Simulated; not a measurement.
TiW$_{2}$C$_{2}$O$_{2}$:
```
CELL_PARAMETERS angstrom
      2.94606     0.00000     0.00000
     -1.47303     2.55136     0.00000
      0.00000     0.00000    42.00000
ATOMIC_POSITIONS crystal
  O  0.66667 0.33333 0.40924
  W  0.33333 0.66667 0.43812
  C  0.66667 0.33333 0.46909
  Ti 0.00000 0.00000 0.50000
  C  0.33333 0.66667 0.53091
  W  0.66667 0.33333 0.56188
  O  0.33333 0.66667 0.59076
```
Free-standing layer in the xy plane with vacuum along z and no interaction between images.

Relaxed with PBE.

Problem. All from PBE in a plane-wave PAW code, unless another level is named. Give the electronic character.

Solution. gapless without spin–orbit coupling: a semimetal rather than an ordinary metal.

Problem. And the gap with spin–orbit coupling?

Solution. about 0.14 eV on the k-mesh.

Problem. Give the work function.

Solution. 6.67 eV.

Space group P-3m1 (ordered double-metal MXene-type). The layer was typed in or built on a layer type; whether it exists free-standing was not checked. Symmetry was held in the PBE relaxation; its stability against distortions is not shown here. No spin polarisation was allowed. No Hubbard U is applied. Without spin polarisation and U, an open-shell compound can come out a false metal. Spin–orbit coupling is left out wherever it is not named.

Potentials: the later of the program's two PAW sets.
